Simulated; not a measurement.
How far is this MgCdSe₂ from the hull?

All numbers below come from DFT PBE, scalar-relativistic, plane waves, PAW. All cells share a 420 eV cutoff and Γ-centred k meshes spaced at most about 0.3 Å⁻¹ (2π included). No spin polarisation.

Energies over the elements count from the elements' standard structures at the same level, with no fitted energy shifts.

Temperature and zero-point effects are left out. The reference form of Se is held partly by dispersion forces, which this level lacks.

The competitors are the elements and 12 reference phases of this chemical system (from databases or known types, among them CdSe, CdSe2, Mg15Cd, Mg2Cd, Mg3Cd, Mg5Cd, MgCd, MgCd2), relaxed at the same level; other known phases may be missing.

The candidate was reached from: Mg and Cd ordered on rock salt sites.

```
CELL_PARAMETERS angstrom
1.99162 1.14986 6.49924
-1.99162 1.14986 6.49924
0.00000 -2.29972 6.49924
ATOMIC_POSITIONS crystal
Mg 0.50000 0.50000 0.50000
Cd 0.00000 0.00000 0.00000
Se 0.24653 0.24653 0.24653
Se 0.75347 0.75347 0.75347
```

Question: Where does it stand against these competitors?

Answer: Not stable. Its formation energy is -0.846 eV/atom. The lowest competing mixture at this composition is this:

```
phase       space group             source  share of atoms  ΔE_f (eV/atom)
 CdSe   F-43m (No. 216)  Materials Project          0.5000          -0.633
 MgSe  P6_3mc (No. 186)  Materials Project          0.5000          -1.261
```

The mixture lies at -0.947 eV/atom, and the candidate lies 101 meV/atom above it. The candidate matches no cell in the subsets of the Crystallography Open Database and the Materials Project at hand. It is metastable at best. Whether it is a true minimum wasn't tested by phonons.
